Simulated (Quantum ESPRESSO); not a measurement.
Field gradients of Ca$_{3}$(PO$_{4}$)$_{2}$ from PBE PAW (JTH datasets; density from pw.x of a modified build of Quantum ESPRESSO, gradients reconstructed from it by a script). The input of pw.x:

```
&CONTROL
  calculation = 'scf'
  prefix = 'x'
  pseudo_dir = './pseudo'
  outdir = './out'
  tprnfor = .true.
/
&SYSTEM
  ibrav = 0
  nat = 13
  ntyp = 3
  ecutwfc = 45
  ecutrho = 180
  occupations = 'fixed'
  nbnd = 48
/
&ELECTRONS
  conv_thr = 1e-11
/
ATOMIC_SPECIES
Ca 40.078 Ca.GGA_PBE-JTH.UPF
P 30.974 P.GGA_PBE-JTH.UPF
O 15.999 O.GGA_PBE-JTH.UPF
CELL_PARAMETERS angstrom
    2.613684953455     1.509011711454     6.200680000000
   -2.613684953455     1.509011711454     6.200680000000
    0.000000000000    -3.018023422909     6.200680000000
ATOMIC_POSITIONS crystal
Ca     0.000000000000     0.000000000000     0.000000000000
Ca     0.203117000000     0.203117000000     0.203117000000
Ca     0.796883000000     0.796883000000     0.796883000000
P      0.405020000000     0.405020000000     0.405020000000
P      0.594980000000     0.594980000000     0.594980000000
O      0.727165000000     0.727165000000     0.246910000000
O      0.272835000000     0.272835000000     0.753090000000
O      0.246910000000     0.727165000000     0.727165000000
O      0.753090000000     0.272835000000     0.272835000000
O      0.727165000000     0.246910000000     0.727165000000
O      0.272835000000     0.753090000000     0.272835000000
O      0.323437000000     0.323437000000     0.323437000000
O      0.676563000000     0.676563000000     0.676563000000
K_POINTS automatic
5 5 5 0 0 0
```
The geometry is a computed Materials Project entry, not a measured one. It is Ca3(PO4)2 in R-3m; whether this form has been observed was not checked. Stability against distortions was not tested. Forces on the atoms reach 1.00 eV/Å at this level.

Vzz is the sum of three terms, each taken along its main axis: the smooth valence density, the ions (nucleus and frozen core) with the augmentation charges of all other spheres, and the all-electron minus smooth density in the atom's own sphere. The split hangs on the datasets.  Cores are frozen. Against all-electron runs on small test molecules, this scheme's |Vzz| missed by −2 to +6 % on O. Ca, P had no test against all-electron runs.

| site | smooth valence density | ions and other spheres | own sphere | Vzz (a.u.) |
|---|---|---|---|---|
| Ca1 (atom 1) | -0.115 | 0.109 | ? | ? |
| Ca2 (atoms 2, 3) | -0.039 | 0.034 | ? | ? |
| P (atoms 4, 5) | -0.025 | 0.009 | ? | ? |
| O1 (atoms 6, 7, 8, 9, 10, 11) | -0.226 | 0.436 | ? | ? |
| O2 (atoms 12, 13) | -0.384 | 0.608 | ? | ? |

**Question.** Fill in the missing entries.

**Answer.** 
- Ca1 (atom 1), own sphere: -0.501
- Ca1 (atom 1), Vzz (a.u.): -0.507
- Ca2 (atoms 2, 3), own sphere: -0.408
- Ca2 (atoms 2, 3), Vzz (a.u.): -0.413
- P (atoms 4, 5), own sphere: -0.081
- P (atoms 4, 5), Vzz (a.u.): -0.097
- O1 (atoms 6, 7, 8, 9, 10, 11), own sphere: 0.557
- O1 (atoms 6, 7, 8, 9, 10, 11), Vzz (a.u.): 0.766
- O2 (atoms 12, 13), own sphere: 0.572
- O2 (atoms 12, 13), Vzz (a.u.): 0.796
